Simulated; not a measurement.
With plane-wave PAW r²SCAN, BaTiO3 in the trigonal phase (R3m; Ba on 3a, Ti on 3a, O on 9b) relaxes to a = 5.680 Å, c = 6.994 Å. Ba has 12 nearest neighbours from 2.78 Å (cuboctahedral). Against the elements it lies at -3.38 eV/atom, with no fitted shifts.

It is gapped at this level: 2.87 eV (indirect). The screened hybrid HSE06 puts the gap at 3.96 eV. Gap from r²SCAN with spin–orbit coupling: 2.86 eV. Electrons at the band edge weigh 0.93, 1.4, 4.2 mₑ (principal values). The hole mass is 1.3, 1.3, 2.3 mₑ (principal values).

An equation-of-state fit gives a bulk modulus of 116 GPa. Bader charges are Ba +1.58, Ti +2.29, O -1.29 e.

This is a known low-temperature phase of the composition, computed here at zero pressure and temperature. The r²SCAN relaxation kept the symmetry of its start; its stability against distortions is not shown here. No spin polarisation was allowed. The references are the lowest solids computed at this level, not always the standard phases (solids in place of the gases). Spin–orbit coupling is left out wherever it is not named.

Potentials: the later of the program's two PAW sets.
